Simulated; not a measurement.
### Question
ZnAu (CsCl type, Pm-3m) is relaxed with plane-wave PAW PBEsol. What lattice parameters of the conventional cell result?

### Answer
a = 3.129 Å.

Symmetry was held in the PBEsol relaxation; of distortions, only those at the zone centre were tested. Spin–orbit coupling is left out wherever it is not named.

Potentials: the later of the program's two PAW sets.
